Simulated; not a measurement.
**Solids that conduct heat least**

Candidates compared on computed values. When phonons scatter at every half wavelength, the thermal conductivity falls to a floor that sound speeds and atom density alone fix.

The reference row is ZrO2. High-temperature limit of the Cahill–Pohl model. A layer 5 nm thick carries 1 GW/m².

### Data

Methods, by column: v_l, v_t, Young's modulus: LDA, elastic tensor, Hill average; volume per atom: LDA, relaxed cell; gap: LDA.

Working rules: κ_min = k_B n^(2/3)(v_l + 2v_t)/2.48 = 0.5567 (v_l + 2v_t)/V^(2/3); drop = flux × thickness/κ_min; relative value = κ_min/κ_min,ref.

| crystal | v_l (km/s) | v_t (km/s) | V (Å³/atom) | Young's modulus (GPa) | E_g (eV) | κ_min (W/(m·K)) | temperature drop (K) | κ_min (relative) |
|---|---|---|---|---|---|---|---|---|
| SrTe (rock salt) | 3.71 | 2.15 | 34.74 | 59.2 | 1.44 | 0.419 | 12 | 0.25 |
| MgSe (rock salt) | 5.49 | 3.29 | 19.59 | 116 | 1.72 | 0.925 | 5.4 | 0.55 |
| Li2Se (anti-fluorite) | 5.02 | 3.08 | 16.67 | 70.1 | 2.74 | 0.954 | 5.2 | 0.56 |
| LiNbO3 (R-3, hR10) | 5.78 | 3.05 | 10.59 | 113 | 3.95 | 1.371 | 3.6 | 0.81 |
| Li2S (anti-fluorite) | 7.32 | 4.54 | 14.38 | 86.5 | 3.12 | 1.544 | 3.2 | 0.91 |
| ZrO2 (P4₂/nmc), reference | 7.23 | 3.79 | 10.78 | 238 | 3.98 | 1.690 | 3.0 | 1.00 |
| MgO (rock salt) | 9.76 | 6.06 | 8.99 | 324 | 5.03 | 2.817 | 1.8 | 1.67 |
| Li2O (anti-fluorite) | 9.56 | 6.03 | 7.56 | 186 | 4.96 | 3.125 | 1.6 | 1.85 |

Runs started from generated or typed cells of the structure named: MgSe; ZrO2; MgO. No claim is made that these are known or stable phases: LiNbO3 (R-3, hR10). Over 15 meV/atom above the lowest phase of their formula at hand: LiNbO3 (R-3, hR10) (31 meV/atom, r²SCAN), ZrO2 (27 meV/atom, r²SCAN). Known as high-temperature phases, here as static cells: ZrO2. Spin–orbit coupling is left out unless named; in separate runs it moves the gap by SrTe −0.27 eV (r²SCAN), MgSe −0.14 eV (r²SCAN), Li2Se −0.12 eV (r²SCAN); it moves the gap of LiNbO3 (R-3, hR10), ZrO2 by under 0.05 eV.

### Worked example

The steps for MgO:

- κ_min = 0.5567 × (9.76 + 2 × 6.06)/8.99^(2/3) = 2.817 W/(m·K)
- temperature drop: 1 GW/m² × 5 nm/2.817 = 1.8 K
- relative κ_min: 2.817/1.690 = 1.67

### Result

By relative κ_min (lowest first): SrTe (0.25 ± 0.011), MgSe (0.55 ± 0.024) ≈ Li2Se (0.56 ± 0.025), LiNbO3 (R-3, hR10) (0.81 ± 0.036), Li2S (0.91 ± 0.041), ZrO2 (1.00 ± 0.044), MgO (1.67 ± 0.074), Li2O (1.85 ± 0.082). The ± follows from allowances picked for this note (v_l 5 %, v_t 5 %, volume per atom 4 %), carried to first order and added in quadrature, each row's own inputs moving alone; ≈ joins neighbours closer than their two ± added in quadrature. On this figure 5 of 7 candidates do clearly better than the reference.

Pareto front for low κ_min and high Young's modulus: SrTe (0.419, 59.2); MgSe (0.925, 116); ZrO2 (1.690, 238); MgO (2.817, 324). The reference is on the front.

κ_min rises with Young's modulus in these rows (rank correlation 0.76 over 8 rows). The usual reason: stiff bonds mean fast sound. κ_min falls with volume per atom in these rows (rank correlation −0.93 over 8 rows). The usual reason: large atoms bring long, soft bonds and fewer oscillators per volume.

### Caveats

κ_min estimates the floor for disordered forms near or above the Debye temperature; it is no prediction for the crystal, which as a rule conducts more, and far more where bonds are stiff. Only crystals with gaps over 1.2 eV at this level were drawn, so that electrons carry little heat when undoped. Where several phases of a formula are at hand, those over 0.1 eV/atom above the lowest were not drawn (by r²SCAN where it compared them, else by the largest value; a layered or molecular lowest phase counts only with a dispersion term); other phases could lie lower still. Crystals of Pb, Bi, Tl or Hg, those whose gap spin–orbit coupling moves by over 0.3 eV, and those of Te, I or Sb with no such test at hand were not drawn. Rows were sampled with a lean to familiar crystals, related or not, whatever their agreement with measurement; tables with many equal figures were not kept. Limits of the draw: no hydrogen; for moduli and speeds, an anisotropy index under 2.5, no layered crystals; no unfamiliar magnets, and cubic perovskites only if shown or known to be stable. As a rule kept out of such tables: 4f compounds, open-shell compounds run without a Hubbard term, cells found unstable in the tests at hand, cells close to a higher symmetry, and runs set to a pressure or over 12 % in volume from the crystal's fullest run.
